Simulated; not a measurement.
Input:

Input:
```yaml
crystal:
  lattice:
    - [0.0, 3.0508705295, 3.0508705295]
    - [3.0508705295, 0.0, 3.0508705295]
    - [3.0508705295, 3.0508705295, 0.0]
  atoms:
    - { symbol: Se, position: [0.0, 0.0, 0.0] }
    - { symbol: Pb, position: [0.5, 0.5, 0.5] }
kpoints:
  mp_grid: { grid: [8, 8, 8] }
basis: { xc_grid: 2 }
hamiltonian:
  xc: pbesol
  pseudopotentials: { kind: paw }
scf:
  occupations: { method: gaussian, width: 0.01 }
relax:
  f_tol: 0.002
  max_steps: 60
  cell: { stress_tol: 0.008 }
output: { eigenvalues: true }
```

Output (shortened):

```
Pseudopotential: Se, paw, valence charge 16
Pseudopotential: Pb, paw, valence charge 14
Functional definition: PBEsol
Crystal: 2 atoms, lattice volume = 56.794 Å³
Basis set: ecut = 420 eV, 1067 PW (Γ), exchange–correlation on 60×60×60 points (8 copies of the dense FFT grid, shifted against one another)
Bands: 19, of which v1, the nominal top of the filled ones, is band 15 counted from 1 (14 counted from 0)
Symmetry: 48 space group operations
Space group: Fm-3m (ITA 225), of the structure as read, at distance tolerance 3.8e-5 Å
k-points: 29 of 512
SCF iter   1: F=—  HF=-17180.218716 eV  |F-HF|=—  |Δ(HF+E_count)|=         —  Δρ=2.42e-3  dr2=6.28e-3  ethr=1.77e-3  ⟨swp⟩=6.3  Hψ=2647  notcnv=0
preconditioner: auto → none
SCF iter   2: F=—  HF=-17180.216199 eV  |F-HF|=—  |Δ(HF+E_count)|=   2.52e-3  Δρ=1.13e-3  dr2=8.28e-4  ethr=2.09e-5  ⟨swp⟩=2.8  Hψ=1098  notcnv=0
SCF iter   3: F=—  HF=-17180.215953 eV  |F-HF|=—  |Δ(HF+E_count)|=   2.46e-4  Δρ=3.52e-4  dr2=4.93e-5  ethr=2.76e-6  ⟨swp⟩=3.0  Hψ=1097  notcnv=0
SCF iter   4: F=—  HF=-17180.215964 eV  |F-HF|=—  |Δ(HF+E_count)|=   1.06e-5  Δρ=1.21e-4  dr2=3.91e-6  ethr=1.64e-7  ⟨swp⟩=2.8  Hψ=988  notcnv=0
SCF iter   5: F=—  HF=-17180.215966 eV  |F-HF|=—  |Δ(HF+E_count)|=   2.84e-6  Δρ=2.25e-5  dr2=2.52e-7  ethr=1.30e-8  ⟨swp⟩=2.0  Hψ=981  notcnv=0
SCF iter   6: F=-17180.215966 eV  HF=-17180.215966 eV  |F-HF|=1.42e-8  |Δ(HF+E_count)|=   2.06e-7  Δρ=4.82e-6  dr2=1.13e-8  ethr=3.33e-10  ⟨swp⟩=5.1  Hψ=2543  notcnv=0
SCF 1 converged in 6 iterations: F = -17180.215966 eV  dr2 = 1.13e-8
relax step   1: F+E_penalty+E_count = -17180.21596619 eV  Δ(F+E_penalty+E_count) = +0.000e0 eV  max|allowed force component| = 0.0 eV/Å  Δτ_max = 0.0000 Å  P = +0.018 GPa  Ω = 56.794 Å³  (6 SCF iters, dr2 threshold 1.00e-7 eV, accepted)
Crystal: 2 atoms, lattice volume = 56.823 Å³
iter 1 solved again at ethr=1.96e-9 eV; its pass at ethr=3.10e-3 eV (dr2=5.89e-7 eV) is discarded
SCF iter   1: F=—  HF=-17180.215964 eV  |F-HF|=—  |Δ(HF+E_count)|=         —  Δρ=1.17e-5  dr2=1.53e-7  ethr=1.96e-9  ⟨swp⟩=2.3  Hψ=3143  notcnv=0
preconditioner: auto → none
SCF iter   2: F=—  HF=-17180.215964 eV  |F-HF|=—  |Δ(HF+E_count)|=   1.87e-7  Δρ=6.13e-6  dr2=2.46e-8  ethr=5.09e-10  ⟨swp⟩=2.1  Hψ=798  notcnv=0
SCF iter   3: F=—  HF=-17180.215964 eV  |F-HF|=—  |Δ(HF+E_count)|=  5.46e-10  Δρ=2.55e-6  dr2=4.70e-9  ethr=8.20e-11  ⟨swp⟩=2.0  Hψ=697  notcnv=0
SCF iter   4: F=-17180.215964 eV  HF=-17180.215964 eV  |F-HF|=1.02e-10  |Δ(HF+E_count)|=  7.86e-10  Δρ=5.26e-7  dr2=2.20e-10  ethr=2.80e-12  ⟨swp⟩=3.0  Hψ=2170  notcnv=0
SCF 2 converged in 4 iterations: F = -17180.215964 eV  dr2 = 2.20e-10
relax step   2: F+E_penalty+E_count = -17180.21596389 eV  Δ(F+E_penalty+E_count) = +2.303e-6 eV  max|allowed force component| = 0.0 eV/Å  Δτ_max = 0.0000 Å  P = -0.010 GPa  Ω = 56.823 Å³  energy of the carried Pulay correction = -3.104e-6 eV  (4 SCF iters, …
Crystal: 2 atoms, lattice volume = 56.813 Å³
iter 1 solved again at ethr=1.85e-10 eV; its pass at ethr=3.10e-3 eV (dr2=5.54e-8 eV) is discarded
SCF iter   1: F=—  HF=-17180.215965 eV  |F-HF|=—  |Δ(HF+E_count)|=         —  Δρ=3.63e-6  dr2=1.36e-8  ethr=1.85e-10  ⟨swp⟩=2.6  Hψ=3154  notcnv=0
preconditioner: auto → none
SCF iter   2: F=—  HF=-17180.215965 eV  |F-HF|=—  |Δ(HF+E_count)|=   2.17e-7  Δρ=2.01e-6  dr2=2.69e-9  ethr=4.53e-11  ⟨swp⟩=2.0  Hψ=670  notcnv=0
SCF iter   3: F=—  HF=-17180.215965 eV  |F-HF|=—  |Δ(HF+E_count)|=  3.71e-10  Δρ=7.89e-7  dr2=4.71e-10  ethr=8.96e-12  ⟨swp⟩=2.1  Hψ=965  notcnv=0
SCF iter   4: F=-17180.215965 eV  HF=-17180.215965 eV  |F-HF|=0.00e0  |Δ(HF+E_count)|=  3.64e-11  Δρ=1.09e-7  dr2=3.91e-12  ethr=1.00e-12  ⟨swp⟩=4.0  Hψ=1747  notcnv=0
SCF 3 converged in 4 iterations: F = -17180.215965 eV  dr2 = 3.91e-12
relax step   3: F+E_penalty+E_count = -17180.21596526 eV  Δ(F+E_penalty+E_count) = -1.370e-6 eV  max|allowed force component| = 0.0 eV/Å  Δτ_max = 0.0000 Å  P =  0.000 GPa  Ω = 56.813 Å³  energy of the carried Pulay correction = -2.037e-6 eV  (4 SCF iters, …
Crystal: 2 atoms, lattice volume = 56.813 Å³
iter 1 solved again at ethr=8.83e-8 eV; its pass at ethr=3.10e-3 eV (dr2=2.65e-5 eV) is discarded
SCF iter   1: F=—  HF=-17180.215964 eV  |F-HF|=—  |Δ(HF+E_count)|=         —  Δρ=3.06e-7  dr2=4.32e-11  ethr=8.83e-8  ⟨swp⟩=3.1  Hψ=4286  notcnv=0
preconditioner: auto → none
SCF iter   2: F=—  HF=-17180.215965 eV  |F-HF|=—  |Δ(HF+E_count)|=   9.60e-7  Δρ=2.12e-7  dr2=2.52e-11  ethr=1.44e-13 (applied; sched 1.00e-12)  ⟨swp⟩=4.0  Hψ=1653  notcnv=0
SCF iter   3: F=—  HF=-17180.215965 eV  |F-HF|=—  |Δ(HF+E_count)|=  2.91e-11  Δρ=1.27e-7  dr2=8.78e-12  ethr=8.40e-14 (applied; sched 1.00e-12)  ⟨swp⟩=2.0  Hψ=981  notcnv=0
SCF iter   4: F=—  HF=-17180.215965 eV  |F-HF|=—  |Δ(HF+E_count)|=  7.28e-12  Δρ=3.37e-8  dr2=6.58e-13  ethr=2.93e-14 (applied; sched 1.00e-12)  ⟨swp⟩=2.0  Hψ=986  notcnv=0
SCF iter   5: F=—  HF=-17180.215965 eV  |F-HF|=—  |Δ(HF+E_count)|=    0.00e0  Δρ=2.19e-8  dr2=2.79e-13  ethr=1.00e-12  ⟨swp⟩=5.0  Hψ=2100  notcnv=0
SCF iter   6: F=-17180.215965 eV  HF=-17180.215965 eV  |F-HF|=3.64e-12  |Δ(HF+E_count)|=  3.64e-12  Δρ=1.41e-8  dr2=1.11e-13  ethr=1.00e-12  ⟨swp⟩=4.0  Hψ=1942  notcnv=0
SCF 4 converged in 6 iterations: F = -17180.215965 eV  dr2 = 1.11e-13
relax step   4: F+E_penalty+E_count = -17180.21596526 eV  Δ(F+E_penalty+E_count) = -7.276e-12 eV  max|allowed force component| = 0.0 eV/Å  Δτ_max = 0.0000 Å  P =  0.000 GPa  Ω = 56.813 Å³  stress off target by 3.21e-5 GPa  SCF on the basis re-selected at this …
basis re-selected at this cell: Δ(F+E_penalty+E_count) = -7.276e-12 eV, ΔP =  0.000 GPa vs the last step
the relaxation is at rest under the 48 symmetry operations that the run kept from its start: a minimum is not shown …
SCF converged after 6 iterations
Stability not checked: this state was not tested for a lower state beside it, because too few of the mixer's solves of this state at the end of the SCF gave a …
Free energy (F): -17180.215965 eV
Harris-Foulkes:  -17180.215965 eV  (|F-HF|=3.64e-12)
Internal energy: -17180.215965 eV  (E = F + TS)
E sigma→0 (E₀):  -17180.215965 eV
Fermi energy:    9.114266 eV
--- Per-component energies (eV) ---
  E_band       = -426.257377
  E_kinetic    = 406.225507
  E_local      = -3516.434334  (includes V_loc(G=0)·N_el)
  E_nonlocal   = -240.726681
  E_hartree    = 1635.067104
  E_xc         = -322.986083
  E_vxc        = -231.491410  (∫ρ·V_xc dr)
  E_paw        = -12121.412150  (= ΣΔE_a)
  E_vpaw       = -113.964072  (= ΣTr[D̂ρ^β])
  E_aug_tail   = -0.000570  (compensation charges beyond the density's cutoff)
  E_ewald      = -3021.019326
  E_core_change = 1.070567  (= ΣΔE_core)
  E_smearing   =  0.000000  (= −TS)
  E_closure    =  0.000000  (closes the sum)
  Σ components = -17180.215965   (vs F -17180.215965, Δ=0.00e0)
  [band-id]    e_kinetic+e_local+e_nonlocal+2·e_hartree+e_vxc+e_vpaw+e_augmentation_tail = -426.257353   (vs E_band -426.257377, Δ=2.39e-5)
--- Forces (eV/Å), atoms counted from 1 ---
  atom   1  Se     0.00000000     0.00000000     0.00000000
  atom   2  Pb     0.00000000     0.00000000     0.00000000
  max |Σ_I F_I| component: 0.0 eV/Å
--- Stress (GPa, compression-positive) ---
       -0.000032       0.000000       0.000000
        0.000000      -0.000032       0.000000
        0.000000       0.000000      -0.000032
  P = ⅓ Tr σ =  0.0000 GPa ( 0.000 kbar)
--- Band table (eV; the first three rows and the last of 29) ---
  k-point 0: bands = ["-38.3017", "-38.3017", "-38.2992", "-38.2992", "-38.2992", "-7.7559", "-7.7559", "-7.7559", "-7.7554", "-7.7554", "-4.6689", "2.7095", "7.1050", "7.1050", "7.1050", "13.7194", "13.7194", "13.7194", "15.4544"]
  k-point 1: bands = ["-38.3017", "-38.3017", "-38.2992", "-38.2992", "-38.2992", "-7.7594", "-7.7594", "-7.7554", "-7.7507", "-7.7507", "-4.5480", "2.3034", "7.1467", "7.1467", "7.3882", "12.6223", "13.0292", "13.0292", "15.2403"]
  k-point 2: bands = ["-38.3016", "-38.3016", "-38.2992", "-38.2992", "-38.2992", "-7.7686", "-7.7686", "-7.7542", "-7.7384", "-7.7384", "-4.2154", "1.4100", "7.2688", "7.2688", "7.9490", "11.1154", "11.8893", "11.8893", "15.4209"]
  k-point 28: bands = ["-38.3017", "-38.3016", "-38.2992", "-38.2992", "-38.2991", "-7.8551", "-7.7561", "-7.7430", "-7.7430", "-7.7084", "-3.1547", "0.9547", "4.6905", "4.6905", "8.2195", "10.8505", "13.9139", "13.9139", "16.7073"]
--- Relaxed structure (3 steps of the walk, 3 accepted, 1 SCFs on fresh bases) ---
  F+E_penalty+E_count = -17180.21596526 eV   max|allowed force component| = 0.0 eV/Å   (the final SCF, on the basis selected at the relaxed cell)
  cell:  # Å, volume = 56.8131 Å³
    - [0.0, 3.05121577380458, 3.05121577380458]
    - [3.05121577380458, 0.0, 3.05121577380458]
    - [3.05121577380458, 3.05121577380458, 0.0]
  atoms:
    - { symbol: Se, position: [0.0, 0.0, 0.0] }
    - { symbol: Pb, position: [0.5, 0.5, 0.5] }
```

Cost: very roughly 4 core-seconds on shared cores.

The cell was relaxed with PBEsol under the symmetry of its start. Spin–orbit coupling is left out wherever it is not named.

Potentials: the later of the program's two PAW sets.

The program is a plane-wave DFT code.
